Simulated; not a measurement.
**Fermi surface of LaTl (Pm-3m)**

```xyz
2
Lattice="3.9780 0.0000 0.0000 0.0000 3.9780 0.0000 0.0000 0.0000 3.9780" Properties=species:S:1:pos:R:3 pbc="T T T"
La    0.0000    0.0000    0.0000
Tl    1.9890    1.9890    1.9890
```

Computed, not measured; unless marked otherwise by r²SCAN, all-electron LAPW, scalar-relativistic. k mesh 10×10×10, fine mesh 16×16×16, Fermi-Dirac smearing of 0.100 eV, basis error target 1 meV/atom. The cell was relaxed by PAW under this functional.

Levels and slopes are solved on a 16×16×16 mesh, and each state is taken as quadratic over its cell.

Task: What is the density of states at the Fermi level, and which bare Sommerfeld coefficient follows?

Result: N(E_F) = 0.745 states/eV/atom (both spins), so γ = (π²/3) k_B² N(E_F) = 1.76 mJ/(mol-atom K²) without electron-phonon or spin-fluctuation enhancement.

Task: What Drude plasma energy and σ/τ do the band velocities give?

Result: (ħω_p,α)² = (e²/ε₀VN_k) Σ_nkσ (∂E/∂k_α)² δ(E − E_F) gives ħω_p = (3.63, 3.63, 3.63) eV along x, y, z, and σ/τ = ε₀ω_p² = 2.69×10²⁰ Ω⁻¹m⁻¹s⁻¹ along x. Weighted by the density of states, the mean Fermi speed is 0.334×10⁶ m/s; the surface has an area of 6.46 Å⁻² for each spin direction.

Task: Which bands cross the Fermi level, and what do they carry?

Result: 

```json
{"band": "1", "filled part": "0.92", "N (states/eV/cell)": "1.27", "speed (10⁶ m/s)": "0.232", "5th to 95th percentile": "0.09 to 0.53", "area (Å⁻²)": "3.81", "filling": "nearly full"}
{"band": "2", "filled part": "0.08", "N (states/eV/cell)": "0.221", "speed (10⁶ m/s)": "0.924", "5th to 95th percentile": "0.27 to 1.32", "area (Å⁻²)": "2.65", "filling": "nearly empty"}
```

Task: Map the plane k₃ = 0 of the mesh: how many bands lie under the Fermi level at each point, counted from the least on the plane?

Result: k₁ runs to the right and k₂ upwards, each from −½ to ½ with 0 in the middle (the axes needn't be at right angles):
```
1111100000001111
1111110010011111
1111111111111111
1111111111111111
0011111111111110
0001111111111100
0001111111111100
0011111111111110
0001111111111100
0001111111111100
0011111111111110
1111111111111111
1111111111111111
1111110010011111
1111100000001111
1111100000001111
```

Task: On PAW files the program sums the optical response inside the mesh cells, interband lines and its own Drude term. Where does ε₁ rise through zero (a sharp plasmon if ε₂ is small there), and how much light is reflected?

Result: 

```
Fine mesh                         : 16, 16, 16
Window top                        : 30 eV
Line width                        : 0.1 eV
Drude damping                     : 0.1 eV
ε₁ rises through zero at x        : 0.5, 3.15, 4.39, 7.49, 10.59 eV
ε₂ there x                        : 44.33, 8.59, 6.91, 2.3, 0.45
Plasma energy (x, y, z)           : 3.688, 3.688, 3.688 eV
Reflectivity at 1 eV, x-polarised : 0.6533
Reflectivity at 2 eV, x-polarised : 0.6281
Reflectivity at 3 eV, x-polarised : 0.4549
```

The plasma energy here is the program's own sum at the run's smearing; it differs from the value above by up to 2 %, through mesh and smearing.

Task: What does PAW give for the same cell?

Result: N(E_F) = 0.744 states/eV/atom and ħω_p,x = 3.63 eV.

Known limits: no spin-orbit coupling on heavy atoms; these sums move with the mesh, by several per cent and more for small sheets; frozen-core PAW files fitted under PBE, their cores solved anew for the functional of the run.

Run times: of two timed runs behind this (r2SCAN band structure; inputs of 2 atoms), the shorter took 3.7 min of wall time and the longer 4.1 min, on one thread of Arm Neoverse V2. Launch command: `dft run input.yaml --threads 1 --pin off --max-ram 3072MiB --backend cpu --events-out ev --progress --plain --runs-dir out`. The hosts were shared with other jobs. The program was a development build.
